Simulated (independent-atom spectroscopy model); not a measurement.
**SmSbTe₃: ion backscattering**

Material: SmSbTe₃, density 6.146 g/cm³ (from a DFT-relaxed cell). Simulated ion backscattering from a thin film (Rutherford cross sections with L'Ecuyer screening, mean atomic weights, no energy loss or resonances); ideal resolution, and atoms about as light as the ion give no peak.

Conditions: 1 MeV ⁴He ions, scattering angle 150°.

```
energy (keV)  assignment  relative intensity  kinematic factor  cross section (b/sr)
         885          Sb                32.1            0.8845                  15.2
         889          Te               100.0            0.8895                  15.8
         905          Sm                47.2            0.9054                  22.3
```
